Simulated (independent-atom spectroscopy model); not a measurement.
Simulated ion backscattering from a thin film (Rutherford cross sections with L'Ecuyer screening, mean atomic weights, no energy loss or resonances); ideal resolution, and atoms about as light as the ion give no peak. Conditions: 0.1 MeV ¹H ions, scattering angle 165°.

Q: Which composition gives this spectrum?

| energy (keV) | relative intensity |
| --- | --- |
| 86.8 | 8.8 |
| 93.5 | 34.5 |
| 97.2 | 100.0 |

In this model the signal per atom, relative to the largest, is 0.0663 for the peak at 86.8, 0.259 for the peak at 93.5, 1.00 for the peak at 97.2.

A. La₃Si₄Ni₄
B. La₃Si₃Ni
C. LaSiNi₂
D. LaSi₄Ni₉

A: A. Assignments: 86.8 Si, 93.5 Ni, 97.2 La. Intensity over signal per atom gives Si 8.8/0.0663 ≈ 130, Ni 34.5/0.259 ≈ 130, La 100.0/1.00 ≈ 100, in the ratio 4 : 4 : 3.
